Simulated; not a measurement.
Sr3SbN:
```yaml
crystal:
  lattice:
    - [5.17886, 0.00000, 0.00000]
    - [0.00000, 5.17886, 0.00000]
    - [0.00000, 0.00000, 5.17886]
  atoms:
    - { symbol: Sr, position: [0.00000, 0.50000, 0.50000] }
    - { symbol: Sr, position: [0.50000, 0.00000, 0.50000] }
    - { symbol: Sr, position: [0.50000, 0.50000, 0.00000] }
    - { symbol: Sb, position: [0.00000, 0.00000, 0.00000] }
    - { symbol: N, position: [0.50000, 0.50000, 0.50000] }
```

Relaxed with HSE06. Special points in fractions of this cell's reciprocal vectors: Γ (0.000, 0.000, 0.000); X (0.000, 0.500, 0.000); M (0.500, 0.500, 0.000); R (0.500, 0.500, 0.500).

Question: List the band energies nearest the valence-band maximum at these points for DFT-HSE06 with PAW potentials.

Answer: In eV from the valence-band maximum; about four levels below and three above (degenerate sets whole), none deeper than 8.9 eV; points with the same levels are listed once.

```csv
k,below,above
Γ,-1.00 -1.00 -1.00 0.00 0.00 0.00,0.97 0.97 1.91
X,-1.24 -1.24 -0.71 -0.71,2.23 2.87 2.94
M,-1.58 -1.58 -1.52 -0.99,2.89 3.81 3.81
R,-2.61 -2.61 -2.61 -1.64 -1.64 -1.64,2.71 2.71 2.71
```

Space group Pm-3m (anti-perovskite). The workflow started from a Materials Project entry (that database holds measured and hypothetical structures alike); the Crystallography Open Database copy checked does not list it. Its standing as an ambient phase is unchecked. The HSE06 relaxation kept the symmetry of its start; its stability against distortions is not shown here. The hybrid was solved on a coarse mesh, the path and, where they were found, the r²SCAN edge points; its band edges are the extreme levels among these. Spin–orbit coupling is left out wherever it is not named.

Potentials: the later of the program's two PAW sets.
